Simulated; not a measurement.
CoPt (L1₀ or tetragonal B2), relaxed with r²SCAN (plane waves, PAW): a = b = 2.676 Å, c = 3.730 Å, α = β = γ = 90.00°.

ΔH_f (eV/atom): -0.14
B₀ by P(V) fit (GPa): 228
spin order and moments (μB): ferromagnetic; net 1.22 per atom; largest site about 2.2

**Question.** The same phase is relaxed and computed with PBE in the same code. What are the cell and these values now?

**Answer.** a = 2.693 Å, b = 2.693 Å, c = 3.727 Å, α = 90.00°, β = 90.00°, γ = 90.00°.

- ΔH_f (eV/atom): -0.09
- B₀ by P(V) fit (GPa): 217
- spin order and moments (μB): ferromagnetic; net 1.13 per atom; largest site about 1.9

Spin orders computed, not proven ground states: CoPt, L1₀ or tetragonal B2 with r²SCAN ferromagnetic; CoPt, L1₀ or tetragonal B2 with PBE ferromagnetic. All cells were relaxed under the symmetry of their starts (and spin orders); stability against distortions was not tested throughout. Scalar-relativistic: spin–orbit coupling is off unless named, which matters more the heavier the elements.

Potentials: the earlier of the program's two PAW sets.

The program is a plane-wave DFT code.

Formation energies count from the lowest solids of the elements computed at the same level, not from gases.
